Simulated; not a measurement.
HfO$_{2}$:
```
HfO2
1.0
    5.52702     0.00000     0.00000
    0.00000     3.29377     0.00000
    0.00000     0.00000     6.45304
Hf O
4 8
Direct
  0.75318   0.25000   0.11130
  0.24682   0.75000   0.88870
  0.74682   0.75000   0.61130
  0.25318   0.25000   0.38870
  0.97639   0.75000   0.33944
  0.02361   0.25000   0.66056
  0.52361   0.25000   0.83944
  0.47639   0.75000   0.16056
  0.85965   0.75000   0.92544
  0.14035   0.25000   0.07456
  0.64035   0.25000   0.42544
  0.35965   0.75000   0.57456
```

Tensor components refer to the Cartesian frame of this cell.

Q: Give the high-frequency dielectric tensor and the Born effective charge tensors of the independent atoms from DFPT, the unnamed program at the PBEsol level (PAW).

A: 
ε∞:
```
5.83  0.00  0.00
0.00  5.70  0.00
0.00  0.00  5.81
```
Z* of atom 1 (Hf), rows: field, columns: displacement, in e:
```
 4.99   0.00  -0.04
 0.00   4.94   0.00
-0.15   0.00   5.06
```
Z* of atom 5 (O), rows: field, columns: displacement, in e:
```
-2.60   0.00   0.05
 0.00  -2.63   0.00
-0.08   0.00  -2.33
```
Z* of atom 9 (O), rows: field, columns: displacement, in e:
```
-2.39   0.00   0.21
 0.00  -2.31   0.00
 0.24   0.00  -2.74
```

Space group Pnma. The workflow started from a Materials Project entry (that database holds measured and hypothetical structures alike); the Crystallography Open Database copy checked does not list it. It is not the phase usual at ambient conditions (space group No. 14, 29). The PBEsol relaxation kept the symmetry of its start; whether a distortion lowers the energy is not shown. The run is not spin-polarised. Scalar-relativistic: spin–orbit coupling is off unless named, which matters more the heavier the elements.

Potentials: the later of the program's two PAW sets.
